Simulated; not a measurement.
NiAs-type RaTe

The computed numbers are results of LDA, scalar-relativistic (no spin polarisation) in a plane-wave PAW code at 600 eV, Γ-centred 6×6×4 mesh, 0.05 eV Gaussian smearing; PAW files: the program's generated set soft_2.

```
Ra Te
1.0
     4.89102    0.00000    0.00000
    -2.44551    4.23575    0.00000
     0.00000    0.00000    8.59397
Ra Te
2 2
Direct
  0.00000 0.00000 0.00000
  0.00000 0.00000 0.50000
  0.33333 0.66667 0.25000
  0.66667 0.33333 0.75000
```

This is a trial structure: the heavier alkaline earths' oxides and chalcogenides take the rock-salt structure.

**Question.** Which orbitals make up the states within about 0.6 eV of the valence edge?

**Answer.** Te 5p 96 % (shares among the projected shells); the gap is 1.75 eV. The projected shells catch only 3 % of the states at the conduction edge, which lie mostly on empty orbitals that aren't projected.

Density of states (tetrahedra, averaged over 0.4 eV; states/eV per cell of 4 atoms; energy in eV from the Fermi level; projections on Löwdin-orthogonalised atomic orbitals, summed over sites):

```tsv
E	total	Te 5p	Ra 7s	Ra 6p	Te 5s	Ra 6s
-3.25	0.1	0.1	0.0	0.0	0.0	0.0
-2.85	3.0	2.2	0.6	0.0	0.0	0.0
-2.45	4.7	3.7	0.7	0.1	0.1	0.0
-2.05	5.8	5.1	0.2	0.1	0.0	0.0
-1.65	9.4	8.6	0.1	0.2	0.0	0.0
-1.25	6.8	6.3	0.0	0.2	0.0	0.0
-0.85	0.2	0.2	0.0	0.0	0.0	0.0
-0.45	0.0	0.0	0.0	0.0	0.0	0.0
-0.05	0.0	0.0	0.0	0.0	0.0	0.0
0.35	0.0	0.0	0.0	0.0	0.0	0.0
0.75	0.0	0.0	0.0	0.0	0.0	0.0
1.15	1.1	0.0	0.0	0.0	0.0	0.0
1.55	1.9	0.0	0.0	0.0	0.0	0.0
1.95	2.9	0.1	0.2	0.0	0.1	0.0
2.35	4.3	0.1	0.6	0.0	0.1	0.0
2.75	4.3	0.1	0.4	0.0	0.1	0.0
3.15	5.1	0.2	0.9	0.0	0.1	0.0
3.55	5.0	0.3	0.9	0.0	0.1	0.0
3.95	4.6	0.2	0.8	0.0	0.1	0.0
4.35	5.0	0.2	0.5	0.0	0.0	0.0
4.75	6.4	0.2	0.4	0.0	0.0	0.0
5.15	5.4	0.2	0.3	0.0	0.0	0.0
```

Formal charges Ra²⁺, Te²⁻ balance and leave closed shells on every ion, so a band insulator is expected, and the gap is 1.75 eV.

Kohn–Sham gaps of semilocal functionals lie under measured ones, often by a third or more. For elements this heavy, spin–orbit coupling would shift levels and gaps; it isn't included here.

Cost: the LDA single point behind this (4 atoms in its input) took 55 s (wall time) on 4 threads of Arm Neoverse N1. The command was `dft run input.yaml --threads 4 --pin off --max-ram 4096MiB --backend cpu --events-out ev --progress --plain --runs-dir out`. The host was shared, and the program was a development build.
